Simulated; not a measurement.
The relaxed structure here is a generated cell of NbSi2: the first start was made by placing the elements on the sites of a structure type, and the end was not matched to a known phase here, so it may be hypothetical. Known forms of NbSi2 include space group No. 180.

A relaxed structure of NbSi$_{2}$. Space group P4₁2₁2 (No. 92). All values below come from r2SCAN (plane waves to 500 eV, PAW, scalar-relativistic).

```xyz
12
Lattice="4.7843 0.0000 0.0000 0.0000 4.7843 0.0000 0.0000 0.0000 8.2244" Properties=species:S:1:pos:R:3 pbc="T T T"
Nb     0.7986     0.7986     0.0000
Nb     3.1908     1.5935     6.1683
Nb     1.5935     3.1908     2.0561
Nb     3.9856     3.9856     4.1122
Si     0.7258     0.8670     2.6996
Si     3.1179     1.5251     3.4687
Si     1.6664     3.2592     7.5809
Si     4.0585     3.9172     6.8118
Si     3.9172     4.0585     1.4126
Si     1.5251     3.1179     4.7557
Si     3.2592     1.6664     0.6435
Si     0.8670     0.7258     5.5248
```

| Item | Result |
|---|---|
| Volume per atom | 15.69 Å³ |
| Band gap | zero (metallic) |
| Density of states at the Fermi level | about 0.32 states/eV/atom (0.05 eV Fermi–Dirac broadening, 8×8×5 k-mesh) |
| Shortest distances | Nb–Si 2.56 Å; Si–Si 2.59 Å; Nb–Nb 3.25 Å |
| k-mesh | 8×8×5 |

Band energies at high-symmetry points (eV from the Fermi level; labels of this space group; no spin-orbit coupling), from −5 eV up to 2.4 eV:

```json
[
 {"point": "Γ", "energies": "-4.66 -4.20 -3.77 -3.71 -3.30 -3.30 -2.29 -1.81 -1.81 -1.78 -1.45 -1.36 -1.36 -1.32 -0.53 -0.44 -0.04 -0.04 1.19 1.97 1.97"},
 {"point": "X", "energies": "-4.49 -4.49 -4.19 -4.19 -3.72 -3.72 -3.06 -3.06 -1.96 -1.96 -1.81 -1.81 -1.43 -1.43 -1.17 -1.17 -0.49 -0.49 1.23 1.23 2.16 2.16 2.30 2.30"},
 {"point": "M", "energies": "-3.02 -3.02 -2.16 -2.16 -1.72 -1.72 -1.58 -1.58 -1.56 -1.56 -0.69 -0.69 0.22 0.22 0.33 0.33 1.78 1.78 2.18 2.18"},
 {"point": "Z", "energies": "-4.75 -4.75 -4.10 -4.10 -3.58 -3.58 -2.84 -2.84 -2.57 -2.57 -2.06 -2.06 -1.83 -1.83 -1.06 -1.06 -0.95 -0.95 0.33 0.33 1.71 1.71 1.86 1.86"},
 {"point": "R", "energies": "-4.59 -4.59 -4.07 -4.07 -3.72 -3.72 -2.46 -2.46 -2.05 -2.05 -1.93 -1.93 -1.61 -1.61 -0.97 -0.97 -0.40 -0.40 0.19 0.19 2.33 2.33"},
 {"point": "A", "energies": "-4.49 -4.49 -4.49 -4.49 -3.50 -3.50 -3.50 -3.50 -1.65 -1.65 -1.65 -1.65 -0.89 -0.89 -0.89 -0.89 0.35 0.35 0.35 0.35 1.78 1.78 1.78 1.78"}
]
```

No spin polarisation in the result.

The run could not lose the symmetry of its start, so the end can be a saddle point.
